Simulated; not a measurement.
Given:

ZnO:
Space group P6₃mc (No. 186); a = 3.187 Å, b = 3.187 Å, c = 5.153 Å, α = 90.00°, β = 90.00°, γ = 120.00°

```
atom  site  symmetry       x       y       z
----  ----  --------  ------  ------  ------
Zn      2b       3m.  0.6667  0.3333  0.0018
O       2b       3m.  0.3333  0.6667  0.1234
```

This is the LDA-relaxed structure.

All from DFT-LDA with PAW potentials, unless another level is named. Estimate the Born charges (a third of the trace).

Zn +2.10, O -2.10 e.

Next, the static dielectric constant ε0 (ions relaxed, cell fixed)?

9.45 (xx = yy), 10.2 (zz).

And the electronic dielectric constant ε∞ (DFPT)?

5.07 (xx = yy), 5.12 (zz).

What about the largest static χ(2) component?

100 pm/V.

Space group P6_3mc (wurtzite). Symmetry was held in the LDA relaxation; phonons on a q-mesh show no instability.

Potentials: the later of the program's two PAW sets.
